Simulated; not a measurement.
Crystals of one structure type (Cu3Au type) and one family of elements, relaxed and computed with PBEsol (plane waves, PAW).

```tsv
crystal	V (Å³/atom)	B₀ by P(V) fit (GPa)
HfRh3	14.77	?
ZrRh3	14.88	237
HfIr3	15.10	306
ZrIr3	15.21	298
```

Fit a straight line to ln B₀ against ln V and predict the withheld value.

Least squares on the 3 shown rows: ln B₀ = 11.45 × ln V + (-25.425), with a scatter of 5 %. For HfRh3 this gives 223. The run itself gave 246, outside the scatter. The steep positive slope is no volume law: it comes from mixing Rh compounds with the stiffer and slightly larger Ir compounds. With Rh or Ir held fixed, the Hf compound has the smaller volume and the higher B₀, so the line fails for HfRh3.

Standing as an ambient phase not checked: HfRh3, Cu3Au type; ZrRh3, Cu3Au type; HfIr3, Cu3Au type; ZrIr3, Cu3Au type. All cells were relaxed under the symmetry of their starts (and spin orders); stability against distortions was not tested throughout. Rows with no word on spin ran without spin polarisation. Scalar-relativistic: spin–orbit coupling is off unless named, which matters more the heavier the elements.

Potentials: the later of the program's two PAW sets.
